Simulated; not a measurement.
W2CO2:
```xyz
5
Lattice="2.8798 0.0000 0.0000 -1.4399 2.4940 0.0000 0.0000 0.0000 37.0000" Properties=species:S:1:pos:R:3 pbc="T T F"
O      0.0000     0.0000    15.8735
W      1.4399     0.8313    17.1025
C      0.0000     0.0000    18.5000
W      0.0000     1.6627    19.8975
O      0.0000     0.0000    21.1265
```
The layer is periodic in x and y and isolated along z.

In-plane strain on the PBE-relaxed layer, atoms relaxed; plane-wave PAW PBE. Strained cells keep their symmetry and size, so buckling under compression is not allowed; words on stability below refer to the unstrained layer.

| strain x / y (%) | ΔE (meV/atom) | tension xx (N/m) | tension yy (N/m) | thickness (Å) | work function (eV) |
|---|---|---|---|---|---|
| -4 / -4 | 92.7 | -28.24 | -28.24 | 5.37 | 6.96 |
| -2 / -2 | [?] | [?] | [?] | [?] | [?] |
| -1 / 0 | 2.0 | -4.42 | -1.63 | 5.27 | 6.96 |
| 0 / 0 | 0.0 | 0.01 | 0.01 | 5.25 | 6.94 |
| 1 / 0 | 1.8 | 3.98 | 1.64 | 5.24 | 6.94 |
| 2 / 2 | [?] | [?] | [?] | [?] | [?] |
| 4 / 4 | 75.4 | 18.94 | 18.94 | 5.14 | 6.79 |

Problem. Complete the blanks.

Solution. 
- -2 / -2, ΔE (meV/atom): 22.1
- -2 / -2, tension xx (N/m): -12.87
- -2 / -2, tension yy (N/m): -12.87
- -2 / -2, thickness (Å): 5.31
- -2 / -2, work function (eV): 6.95
- 2 / 2, ΔE (meV/atom): 19.9
- 2 / 2, tension xx (N/m): 10.61
- 2 / 2, tension yy (N/m): 10.61
- 2 / 2, thickness (Å): 5.20
- 2 / 2, work function (eV): 6.90

Space group P-3m1 (M2XT2 MXene (hcp sites)-type). The layer was typed in or built on a layer type; whether it exists free-standing was not checked. The cell was relaxed with PBE under the symmetry of its start; its stability against distortions is not shown here. No spin polarisation was allowed. No Hubbard U is applied. Spin–orbit coupling is left out wherever it is not named.

Potentials: the later of the program's two PAW sets.
